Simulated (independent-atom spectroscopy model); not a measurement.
OsO₃F₂: microprobe k-ratios

Material: OsO₃F₂, density 5.707 g/cm³ (from a DFT-relaxed cell). Simulated microprobe data: single-scattering Monte Carlo (8000 tracks, Dirac elastic cross sections, Joy-Luo stopping), k-ratios against notional pure-element standards, absorption on the way out, no fluorescence or Coster-Kronig feeding. H to Be give no line. Absorption of lines under 1 keV comes from tables that are poor there, so their k-ratios are uncertain by tens of per cent; lines near an edge of the matrix are ill-defined too.

Input settings:

```yaml
task: "epma"
elements: ["Os", "O", "F"]
counts: [1, 3, 2]
density: 5.707   # g/cm^3
beam_energy: 20.0   # keV
take_off_angle: 40   # deg
```

Beam 20 keV at normal incidence, take-off angle 40°.

```
 line  mass share (%)  k-ratio  k / mass fraction  escaping fraction  mean depth (nm)
Os Lα            68.9    0.581               0.84               0.97              340
 O Kα            17.4   0.0664               0.38               0.16              540
 F Kα            13.8   0.0411               0.30               0.15              540
```

Run: 0.69 s of CPU time on 1 thread of Intel(R) Xeon(R) Processor @ 2.60GHz (shared host), peak memory 0.87 GiB. The time includes the standards where they had not yet been cached.
